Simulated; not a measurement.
Eu2H3Br with basis.ecutwfc, scf.mixing.algorithm, scf.mixing.beta changed

All numbers are calculated (PBEsol, collinear spin, no spin-orbit coupling; PAW set soft_2, 420 eV, k-mesh 9×9×6), not measured. These are the settings of the reference run.

Cell:

```
CELL_PARAMETERS angstrom
3.97450 0.00000 0.00000
-1.98725 3.44202 0.00000
0.00000 0.00000 6.89268
ATOMIC_POSITIONS crystal
Br 0.00000 0.00000 0.00000
Eu 0.66667 0.33333 0.69253
Eu 0.33333 0.66667 0.30747
H 0.66667 0.33333 0.35320
H 0.33333 0.66667 0.64680
H 0.00000 0.00000 0.50000
```

The reference run of this cell is solved again as a single point with these keys changed:

| key | reference run | changed run |
| --- | --- | --- |
| basis.ecutwfc | 420 | 400 eV |
| scf.mixing.algorithm | not typed | broyden |
| scf.mixing.beta | not typed | 0.7 |

How does the changed run end?



```
                                    quantity  reference run  changed run
energy, changed less reference (meV an atom)              0          0.9
                              pressure (GPa)            0.0          0.0
                        largest force (eV/Å)           0.00         0.00
                        gap on the mesh (eV)           0.00         0.00
                     moment of the cell (μB)          14.00        14.00
```

The results hardly move, so these settings together matter little here. It took 19 iterations.

Caveats: the reference run: 4f shell without a U, which puts 4f levels too near the Fermi level; the reference run: open f or d shells may hold a state above the lowest; a single point, atoms not relaxed again; the changed cutoff lies under the advised one, so the shift is an error of the basis.

Of two timed runs behind this (inputs of 6 atoms), the shorter needed 7.1 s of wall time and the longer 40 s, on 8 threads of Intel Xeon Platinum 8488C (Sapphire Rapids). For example: PBEsol cell relaxation, 40 s. Launch command: `dft run input.yaml --threads 8 --pin off --max-ram 14336MiB --backend cpu --events-out ev --progress --plain --runs-dir out`. The hosts were shared, so the times are rough. The program was a development build.
